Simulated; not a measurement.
Ce:
Space group Fm-3m (No. 225); a = b = c = 4.6619 Å, α = β = γ = 90.00°

| atom | site | symmetry | x | y | z |
|---|---|---|---|---|---|
| Ce | 4a | m-3m | 0.0000 | 0.0000 | 0.0000 |
(The calculation used a cell of 1 atom; values per cell refer to that cell.)

A property workflow with r²SCAN in a plane-wave PAW code, all on one shared machine, so costs are rough. They are CPU times relative to one bare SCF run on the 15×15×15 mesh, and much of their spread comes from the meshes listed.

```json
[
 {"step": "first relaxation (coarse mesh)", "k-mesh, cutoff": "11×11×11, 500 eV", "relative cost": "…"},
 {"step": "final relaxation", "k-mesh, cutoff": "15×15×15, 500 eV", "relative cost": "2"},
 {"step": "SCF, bands and DOS", "k-mesh, cutoff": "15×15×15, 500 eV", "relative cost": "…"},
 {"step": "SCF and bands with spin–orbit coupling", "k-mesh, cutoff": "11×11×11, 500 eV", "relative cost": "1"},
 {"step": "elastic tensor (finite strains)", "k-mesh, cutoff": "32×32×32, 500 eV", "relative cost": "…"},
 {"step": "Bader charges", "k-mesh, cutoff": "15×15×15, 500 eV", "relative cost": "0.7"},
 {"step": "six volumes for the equation of state", "k-mesh, cutoff": "15×15×15, 500 eV", "relative cost": "6"}
]
```

Problem. Estimate the withheld costs.

Solution. 
- first relaxation (coarse mesh), relative cost: 5
- elastic tensor (finite strains), relative cost: 50
- SCF, bands and DOS, relative cost: 1

Two routes to the bulk modulus. The equation of state gives 43.1 GPa at cost 6; the elastic tensor gives K_Reuss = 42.4 GPa at cost 50, with the shear constants besides. The equation of state is cheaper, in part as the elastic run took a denser mesh. The moduli differ by 1.6 %.

The first relaxation (coarser mesh, looser tolerances) ended 0.52 % from the final volume.

Symmetry was held in the r²SCAN relaxation. The workflow began spin-polarised and lost its moments, so the cell and moduli are those of a non-magnetic, collapsed state akin to α-Ce. A magnetic state at larger volume, akin to γ-Ce, may lie lower at this level. The 4f shell is in the valence. No Hubbard U is applied. As this level gives no gap, shear constants depend on the k-mesh and smearing (Fermi–Dirac, 0.1 eV here). Spin–orbit coupling is left out wherever it is not named.

Potentials: the later of the program's two PAW sets.
